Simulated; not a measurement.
A starting guess for CsBr:

```yaml
crystal:
  lattice:
    - [4.28600, 0.00000, 0.00000]
    - [0.00000, 4.28600, 0.00000]
    - [0.00000, 0.00000, 4.28600]
  atoms:
    - { symbol: Cs, position: [0.00000, 0.00000, 0.00000] }
    - { symbol: Br, position: [0.50000, 0.50000, 0.50000] }
```

Q: What pressure does DFT-r²SCAN with PAW potentials find here?

A: 0.4 GPa.

Q: Cell and atoms are relaxed under the start's symmetry. What changes?

A: The volume grows by 2.6 % and the energy changes by -1 meV/atom; space group Pm-3m. Structure at the end of this first relaxation, on a coarse k-mesh:
```yaml
crystal:
  lattice:
    - [4.32260, 0.00000, 0.00000]
    - [0.00000, 4.32260, 0.00000]
    - [0.00000, 0.00000, 4.32260]
  atoms:
    - { symbol: Cs, position: [0.00000, 0.00000, 0.00000] }
    - { symbol: Br, position: [0.50000, 0.50000, 0.50000] }
```

Symmetry was held in the r²SCAN relaxation. Scalar-relativistic: spin–orbit coupling is off unless named, which matters more the heavier the elements.

Potentials: the later of the program's two PAW sets.
